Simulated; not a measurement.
Input:

Input:
```yaml
crystal:
  lattice:
    - [0.0, 3.0209283296, 3.0209283296]
    - [3.0209283296, 0.0, 3.0209283296]
    - [3.0209283296, 3.0209283296, 0.0]
  atoms:
    - { symbol: V, position: [0.25, 0.25, 0.25] }
    - { symbol: V, position: [0.75, 0.75, 0.75] }
    - { symbol: V, position: [0.5, 0.5, 0.5] }
    - { symbol: Mo, position: [0.0, 0.0, 0.0] }
kpoints:
  mp_grid: { grid: [12, 12, 12] }
hamiltonian:
  xc: r2scan
  pseudopotentials: { kind: paw }
scf:
  occupations: { method: gaussian, width: 0.1 }
relax:
  f_tol: 0.01
  max_steps: 60
  cell: { stress_tol: 0.015 }
output: { eigenvalues: true }
```

Output (shortened):

```
Pseudopotential: V, paw, valence charge 13
Pseudopotential: Mo, paw, valence charge 14
Functional definition: r2SCAN
Crystal: 4 atoms, lattice volume = 55.138 Å³
Basis set: ecut = 500 eV, 1411 PW (Γ), exchange–correlation on 128×128×128 points (64 copies of the dense FFT grid, shifted against one another)
Bands: 32, of which v1, the nominal top of the filled ones, is band 27 counted from 1 (26 counted from 0)
Symmetry: 48 space group operations
Space group: Fm-3m (ITA 225), of the structure as read, at distance tolerance 3.8e-5 Å
k-points: 72 of 1728
SCF iter   1: F=—  HF=-13719.004307 eV  |F-HF|=—  |Δ(HF+E_count)|=         —  Δρ=1.97e-2  dr2=2.36e-1  dr2_τ=7.15e-2  ethr=1.77e-3  ⟨swp⟩=4.1  Hψ=7862  notcnv=0
preconditioner: auto → Kerker (q_TF=auto, 2.710 Å⁻¹)
SCF iter   2: F=—  HF=-13719.078922 eV  |F-HF|=—  |Δ(HF+E_count)|=   7.46e-2  Δρ=1.29e-2  dr2=1.23e-1  dr2_τ=1.57e-2  ethr=4.45e-4  ⟨swp⟩=2.0  Hψ=4592  notcnv=0  defer=45
SCF iter   3: F=—  HF=-13719.072321 eV  |F-HF|=—  |Δ(HF+E_count)|=   6.60e-3  Δρ=5.71e-3  dr2=1.99e-2  dr2_τ=9.08e-4  ethr=2.32e-4  ⟨swp⟩=2.1  Hψ=3266  notcnv=0  defer=45
SCF iter   4: F=—  HF=-13719.072239 eV  |F-HF|=—  |Δ(HF+E_count)|=   8.26e-5  Δρ=3.76e-3  dr2=8.24e-3  dr2_τ=4.81e-4  ethr=3.75e-5  ⟨swp⟩=2.0  Hψ=2847  notcnv=0  defer=45
SCF iter   5: F=—  HF=-13719.072547 eV  |F-HF|=—  |Δ(HF+E_count)|=   3.08e-4  Δρ=1.90e-3  dr2=1.67e-3  dr2_τ=1.09e-4  ethr=1.55e-5  ⟨swp⟩=1.2  Hψ=2274  notcnv=0  defer=45
SCF iter   6: F=—  HF=-13719.072948 eV  |F-HF|=—  |Δ(HF+E_count)|=   4.01e-4  Δρ=5.55e-4  dr2=1.44e-4  dr2_τ=4.91e-6  ethr=3.14e-6  ⟨swp⟩=2.4  Hψ=2983  notcnv=0  defer=45
SCF iter   7: F=—  HF=-13719.072990 eV  |F-HF|=—  |Δ(HF+E_count)|=   4.11e-5  Δρ=1.27e-4  dr2=1.20e-5  dr2_τ=2.86e-7  ethr=2.72e-7  ⟨swp⟩=2.6  Hψ=3139  notcnv=0  defer=45
SCF iter   8: F=—  HF=-13719.072994 eV  |F-HF|=—  |Δ(HF+E_count)|=   4.13e-6  Δρ=1.31e-5  dr2=7.24e-8  dr2_τ=4.71e-9  ethr=1.89e-10  ⟨swp⟩=5.9  Hψ=9986  notcnv=0
SCF iter   9: F=-13719.072994 eV  HF=-13719.072994 eV  |F-HF|=1.36e-8  |Δ(HF+E_count)|=   1.66e-8  Δρ=5.00e-6  dr2=1.89e-8  dr2_τ=7.03e-10  ethr=1.37e-10  ⟨swp⟩=2.0  Hψ=6977  notcnv=0
the search or the solves at the SCF's close seem to have found levels that the self-consistency loop had missed (the run counts 3) …
SCF 1 converged in 9 iterations: F = -13719.072994 eV  dr2 = 1.89e-8
relax step   1: F+E_penalty+E_count = -13719.07299371 eV  Δ(F+E_penalty+E_count) = +0.000e0 eV  max|allowed force component| = 5.204e-18 eV/Å  Δτ_max = 0.0000 Å  P = +0.086 GPa  Ω = 55.138 Å³  (9 SCF iters, dr2 threshold 1.00e-7 eV, accepted)
Crystal: 4 atoms, lattice volume = 55.171 Å³
iter 1 solved again at ethr=2.11e-8 eV; its pass at ethr=3.10e-3 eV (dr2=1.12e-5 eV) is discarded
SCF iter   1: F=—  HF=-13719.072958 eV  |F-HF|=—  |Δ(HF+E_count)|=         —  Δρ=9.03e-5  dr2=1.05e-5  dr2_τ=1.97e-5  ethr=2.11e-8  ⟨swp⟩=2.2  Hψ=11246  notcnv=0
preconditioner: auto → Kerker (q_TF=auto, 2.710 Å⁻¹)
SCF iter   2: F=—  HF=-13719.072986 eV  |F-HF|=—  |Δ(HF+E_count)|=   2.73e-5  Δρ=6.25e-5  dr2=2.75e-6  dr2_τ=7.85e-7  ethr=1.99e-8  ⟨swp⟩=2.3  Hψ=3695  notcnv=0
SCF iter   3: F=—  HF=-13719.072986 eV  |F-HF|=—  |Δ(HF+E_count)|=   3.58e-8  Δρ=3.09e-5  dr2=7.64e-7  dr2_τ=3.11e-8  ethr=5.20e-9  ⟨swp⟩=2.0  Hψ=2951  notcnv=0
SCF iter   4: F=—  HF=-13719.072986 eV  |F-HF|=—  |Δ(HF+E_count)|=  8.80e-10  Δρ=1.74e-5  dr2=1.79e-7  dr2_τ=1.23e-8  ethr=1.44e-9  ⟨swp⟩=1.9  Hψ=2551  notcnv=0
SCF iter   5: F=-13719.072986 eV  HF=-13719.072986 eV  |F-HF|=2.68e-9  |Δ(HF+E_count)|=   2.12e-8  Δρ=6.28e-6  dr2=1.62e-8  dr2_τ=2.89e-9  ethr=3.51e-11  ⟨swp⟩=3.0  Hψ=8035  notcnv=0
SCF 2 converged in 5 iterations: F = -13719.072986 eV  dr2 = 1.62e-8
relax step   2: F+E_penalty+E_count = -13719.07298556 eV  Δ(F+E_penalty+E_count) = +8.153e-6 eV  max|allowed force component| = 2.024e-17 eV/Å  Δτ_max = 0.0000 Å  P = -0.041 GPa  Ω = 55.171 Å³  energy of the carried Pulay correction = -1.281e-5 eV  (5 SCF …
Crystal: 4 atoms, lattice volume = 55.160 Å³
iter 1 solved again at ethr=2.11e-9 eV; its pass at ethr=3.10e-3 eV (dr2=1.12e-6 eV) is discarded
SCF iter   1: F=—  HF=-13719.072988 eV  |F-HF|=—  |Δ(HF+E_count)|=         —  Δρ=2.97e-5  dr2=1.05e-6  dr2_τ=2.00e-6  ethr=2.11e-9  ⟨swp⟩=2.2  Hψ=11260  notcnv=0
preconditioner: auto → Kerker (q_TF=auto, 2.710 Å⁻¹)
SCF iter   2: F=—  HF=-13719.072991 eV  |F-HF|=—  |Δ(HF+E_count)|=   2.72e-6  Δρ=1.82e-5  dr2=2.76e-7  dr2_τ=8.23e-8  ethr=1.97e-9  ⟨swp⟩=2.3  Hψ=3695  notcnv=0
SCF iter   3: F=—  HF=-13719.072991 eV  |F-HF|=—  |Δ(HF+E_count)|=   1.44e-8  Δρ=5.89e-6  dr2=2.79e-8  dr2_τ=1.33e-9  ethr=5.21e-10  ⟨swp⟩=2.0  Hψ=2944  notcnv=0
SCF iter   4: F=—  HF=-13719.072991 eV  |F-HF|=—  |Δ(HF+E_count)|=  1.24e-10  Δρ=3.29e-6  dr2=6.68e-9  dr2_τ=4.43e-10  ethr=5.26e-11  ⟨swp⟩=1.9  Hψ=2605  notcnv=0
SCF iter   5: F=-13719.072991 eV  HF=-13719.072991 eV  |F-HF|=4.37e-10  |Δ(HF+E_count)|=  7.53e-10  Δρ=1.22e-6  dr2=4.73e-10  dr2_τ=1.26e-10  ethr=7.97e-12  ⟨swp⟩=3.2  Hψ=6244  notcnv=0
SCF 3 converged in 5 iterations: F = -13719.072991 eV  dr2 = 4.73e-10
relax step   3: F+E_penalty+E_count = -13719.07299103 eV  Δ(F+E_penalty+E_count) = -5.478e-6 eV  max|allowed force component| = 1.619e-17 eV/Å  Δτ_max = 0.0000 Å  P = +0.000 GPa  Ω = 55.160 Å³  energy of the carried Pulay correction = -8.671e-6 eV  (5 SCF …
Crystal: 4 atoms, lattice volume = 55.160 Å³
iter 1 solved again at ethr=8.45e-8 eV; its pass at ethr=3.10e-3 eV (dr2=4.48e-5 eV) is discarded
SCF iter   1: F=—  HF=-13719.073006 eV  |F-HF|=—  |Δ(HF+E_count)|=         —  Δρ=2.33e-6  dr2=5.37e-10  dr2_τ=2.30e-9  ethr=8.45e-8  ⟨swp⟩=3.0  Hψ=13211  notcnv=0
preconditioner: auto → Kerker (q_TF=auto, 2.710 Å⁻¹)
SCF iter   2: F=—  HF=-13719.073007 eV  |F-HF|=—  |Δ(HF+E_count)|=   1.25e-6  Δρ=1.50e-6  dr2=9.93e-10  dr2_τ=1.12e-10  ethr=1.01e-12  ⟨swp⟩=3.5  Hψ=5858  notcnv=0
SCF iter   3: F=—  HF=-13719.073007 eV  |F-HF|=—  |Δ(HF+E_count)|=  1.31e-10  Δρ=9.61e-7  dr2=2.77e-10  dr2_τ=7.56e-11  ethr=1.01e-12  ⟨swp⟩=2.0  Hψ=2962  notcnv=0
SCF iter   4: F=—  HF=-13719.073007 eV  |F-HF|=—  |Δ(HF+E_count)|=  1.53e-10  Δρ=1.20e-6  dr2=9.80e-10  dr2_τ=5.03e-11  ethr=1.00e-12  ⟨swp⟩=2.0  Hψ=2976  notcnv=0  recentre
SCF iter   5: F=—  HF=-13719.073007 eV  |F-HF|=—  |Δ(HF+E_count)|=  3.82e-11  Δρ=4.23e-7  dr2=8.99e-11  dr2_τ=8.74e-12  ethr=1.00e-12  ⟨swp⟩=2.0  Hψ=2818  notcnv=0
SCF iter   6: F=—  HF=-13719.073007 eV  |F-HF|=—  |Δ(HF+E_count)|=  5.46e-12  Δρ=1.05e-7  dr2=5.09e-12  dr2_τ=9.22e-13  ethr=1.00e-12  ⟨swp⟩=1.0  Hψ=2304  notcnv=0
SCF iter   7: F=-13719.073007 eV  HF=-13719.073007 eV  |F-HF|=3.64e-12  |Δ(HF+E_count)|=  1.82e-12  Δρ=3.41e-8  dr2=6.31e-13  dr2_τ=3.22e-14  ethr=1.00e-12  ⟨swp⟩=5.0  Hψ=8477  notcnv=0
SCF 4 converged in 7 iterations: F = -13719.073007 eV  dr2 = 6.31e-13
relax step   4: F+E_penalty+E_count = -13719.07300684 eV  Δ(F+E_penalty+E_count) = -1.581e-5 eV  max|allowed force component| = 9.830e-18 eV/Å  Δτ_max = 0.0000 Å  P = +0.000 GPa  Ω = 55.160 Å³  stress off target by 3.04e-4 GPa  SCF on the basis re-selected at …
basis re-selected at this cell: Δ(F+E_penalty+E_count) = -1.581e-5 eV, ΔP = +0.000 GPa vs the last step
the relaxation is at rest under the 48 symmetry operations that the run kept from its start: a minimum is not shown …
SCF converged after 7 iterations
Free energy (F): -13719.073007 eV
Harris-Foulkes:  -13719.073007 eV  (|F-HF|=3.64e-12)
Internal energy: -13719.044545 eV  (E = F + TS)
E sigma→0 (E₀):  -13719.058776 eV
Entropy (-TS):   -0.028461 eV (-7.115 meV/atom)
Fermi energy:    17.884193 eV
--- Per-component energies (eV) ---
  E_band       = -526.571230
  E_kinetic    = 1451.516485
  E_local      = -3413.928656  (includes V_loc(G=0)·N_el)
  E_nonlocal   = 5.391070
  E_hartree    = 1472.786488
  E_xc         = -559.424778
  E_vxc        = -811.085723  (∫ρ·V_xc dr)
  E_paw        = -6580.966742  (= ΣΔE_a)
  E_vpaw       = -758.293637  (= ΣTr[D̂ρ^β])
  E_aug_tail   = 0.000556  (compensation charges beyond the density's cutoff)
  E_vtau       = 54.255670  (kinetic-family band-sum trace: ∫τ·v_τ [+ j·A + Jᵃ·Aᵃ] dr)
  E_ewald      = -6093.400423
  E_core_change = -1.018546  (= ΣΔE_core)
  E_smearing   = -0.028461  (= −TS)
  E_closure    = 0.000000  (closes the sum)
  Σ components = -13719.073007   (vs F -13719.073007, Δ=0.00e0)
  [band-id]    e_kinetic+e_local+e_nonlocal+2·e_hartree+e_vxc+e_vpaw+e_augmentation_tail+e_vtau = -526.571258   (vs E_band -526.571230, Δ=-2.80e-5)
--- Forces (eV/Å), atoms counted from 1 ---
  atom   1  V      0.00000000     0.00000000     0.00000000
  atom   2  V      0.00000000     0.00000000     0.00000000
  atom   3  V      0.00000000     0.00000000     0.00000000
  atom   4  Mo     0.00000000     0.00000000     0.00000000
  max |Σ_I F_I| component: 2.31e-18 eV/Å
--- Stress (GPa, compression-positive) ---
        0.000304       0.000000       0.000000
        0.000000       0.000304       0.000000
        0.000000       0.000000       0.000304
  P = ⅓ Tr σ = 0.0003 GPa (0.003 kbar)
--- Band table (eV; the first three rows and the last of 72) ---
  k-point 0: bands = ["-48.4147", "-48.2589", "-48.1884", "-44.1206", "-21.1913", "-21.1913", "-21.1913", "-21.0773", "-21.0773", "-21.0773", "-20.7899", "-20.7899", "-20.7899", "-17.5014", "-17.5014", "-17.5014", "10.8177", "14.1597", "14.1597", "15.8533", …
  k-point 1: bands = ["-48.4113", "-48.2597", "-48.1908", "-44.1211", "-21.2026", "-21.1987", "-21.1987", "-21.0731", "-21.0731", "-21.0652", "-20.7897", "-20.7872", "-20.7872", "-17.5031", "-17.5007", "-17.5007", "10.9333", "14.2258", "14.2258", "15.7502", …
  k-point 2: bands = ["-48.4014", "-48.2620", "-48.1977", "-44.1224", "-21.2283", "-21.2163", "-21.2163", "-21.0646", "-21.0646", "-21.0309", "-20.7963", "-20.7798", "-20.7798", "-17.5071", "-17.4987", "-17.4987", "11.2704", "14.4178", "14.4178", "15.5562", …
  k-point 71: bands = ["-48.2930", "-48.2820", "-48.2820", "-44.1300", "-21.3606", "-21.2552", "-21.2552", "-21.1553", "-20.9213", "-20.9203", "-20.7961", "-20.7961", "-20.7394", "-17.5045", "-17.5045", "-17.4718", "14.1539", "14.4638", "14.4638", "14.9167", …
--- Relaxed structure (3 steps of the walk, 3 accepted, 1 SCFs on fresh bases) ---
  F+E_penalty+E_count = -13719.07300684 eV   max|allowed force component| = 9.830e-18 eV/Å   (the final SCF, on the basis selected at the relaxed cell)
  cell:  # Å, volume = 55.1602 Å³
    - [0.0, 3.021333329640962, 3.021333329640962]
    - [3.021333329640962, 0.0, 3.021333329640962]
    - [3.021333329640962, 3.021333329640962, 0.0]
  atoms:
    - { symbol: V, position: [0.25, 0.25, 0.25] }
    - { symbol: V, position: [0.75, 0.75, 0.75] }
    - { symbol: V, position: [0.5, 0.5, 0.5] }
    - { symbol: Mo, position: [0.0, 0.0, 0.0] }
```

Cost: about 40 core-seconds (a rough figure) on shared cores.

The workflow started from a Materials Project entry (that database holds measured and hypothetical structures alike); the Crystallography Open Database copy checked does not list it. With V and Mo taken as one species the cell has the higher symmetry Im-3m, so it may be an ordered model of a mixed-site phase. Whether it is the stable phase at ambient conditions was not checked. The r²SCAN relaxation kept the symmetry of its start; whether a distortion lowers the energy is not shown. No spin polarisation was allowed. Spin–orbit coupling is left out wherever it is not named.

Potentials: the later of the program's two PAW sets.

The program is a plane-wave DFT code.
